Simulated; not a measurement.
TiRu:
```cif
data_RuTi
_chemical_formula_sum 'Ti1 Ru1'
_space_group_name_H-M_alt 'Pm-3m'
_space_group_IT_number 221
_space_group_name_Hall '-P 4 2 3'
_cell_length_a 3.06619
_cell_length_b 3.06619
_cell_length_c 3.06619
_cell_angle_alpha 90.000
_cell_angle_beta 90.000
_cell_angle_gamma 90.000
loop_
_atom_site_label
_atom_site_type_symbol
_atom_site_symmetry_multiplicity
_atom_site_Wyckoff_symbol
_atom_site_fract_x
_atom_site_fract_y
_atom_site_fract_z
_atom_site_occupancy
Ti1 Ti 1 a 0.00000 0.00000 0.00000 1
Ru1 Ru 1 b 0.50000 0.50000 0.50000 1
```

Relaxed with r²SCAN.

**Question.** Which orbitals make up the states near the Fermi level in r²SCAN (plane waves, PAW)?

**Answer.** Within 0.5 eV of the Fermi level: Ti 3d 55 %, Ru 4d 23 %, Ti 4s 6 %, outside the projected shells 12 %. Projections are on Löwdin-orthogonalised atomic valence shells; empty p or d shells of many metals are not among them.

**Question.** Tabulate the density of states.

**Answer.** States/eV per cell of 2 atoms, in 0.25 eV bins, energy from the Fermi level.

```csv
E (eV),total,Ru 4d,Ti 3d,Ru 5s
-7.80,0.00,0.00,0.00,0.00
-7.55,0.04,0.00,0.00,0.01
-7.30,0.08,0.00,0.00,0.03
-7.05,0.11,0.00,0.00,0.04
-6.80,0.14,0.00,0.00,0.05
-6.55,0.16,0.00,0.00,0.06
-6.30,0.20,0.01,0.00,0.07
-6.05,0.23,0.01,0.00,0.09
-5.80,0.28,0.02,0.01,0.11
-5.55,0.35,0.04,0.02,0.13
-5.30,0.59,0.17,0.05,0.17
-5.05,1.56,0.74,0.26,0.25
-4.80,2.32,1.21,0.47,0.33
-4.55,2.64,1.54,0.52,0.31
-4.30,3.02,2.02,0.61,0.13
-4.05,2.35,1.57,0.54,0.08
-3.80,2.28,1.52,0.51,0.08
-3.55,3.19,2.27,0.67,0.07
-3.30,3.33,2.52,0.69,0.05
-3.05,3.13,2.29,0.72,0.06
-2.80,2.48,1.77,0.60,0.06
-2.55,2.66,1.92,0.58,0.08
-2.30,2.88,2.06,0.61,0.10
-2.05,3.68,2.63,0.74,0.14
-1.80,2.49,1.58,0.63,0.10
-1.55,2.13,1.13,0.66,0.09
-1.30,2.41,1.42,0.65,0.07
-1.05,1.29,0.46,0.52,0.05
-0.80,0.70,0.19,0.28,0.04
-0.55,0.53,0.13,0.23,0.03
-0.30,0.46,0.11,0.22,0.02
-0.05,0.45,0.11,0.23,0.02
0.20,0.47,0.11,0.28,0.01
0.45,0.56,0.13,0.37,0.01
0.70,1.65,0.55,1.03,0.01
0.95,4.53,1.64,2.69,0.04
1.20,5.08,1.54,3.36,0.03
1.45,3.94,1.03,2.72,0.06
1.70,4.07,1.06,2.81,0.07
1.95,3.39,0.81,2.32,0.12
2.20,2.40,0.54,1.53,0.26
2.45,1.59,0.27,1.21,0.08
2.70,2.42,0.39,1.91,0.06
2.95,3.93,0.53,3.28,0.05
3.20,2.09,0.43,1.53,0.05
3.45,0.96,0.22,0.63,0.05
3.70,0.53,0.11,0.29,0.05
3.95,0.83,0.09,0.43,0.06
4.20,0.76,0.07,0.34,0.07
4.45,0.69,0.07,0.26,0.08
4.70,0.65,0.06,0.22,0.09
```

The workflow started from a Materials Project entry (that database holds measured and hypothetical structures alike); the Crystallography Open Database files this formula in space group No. 221, but the cells were not matched. Its standing as an ambient phase is unchecked. The cell was relaxed with r²SCAN under the symmetry of its start; its stability against distortions is not shown here. The run is not spin-polarised. Scalar-relativistic: spin–orbit coupling is off unless named, which matters more the heavier the elements.

Potentials: the later of the program's two PAW sets.
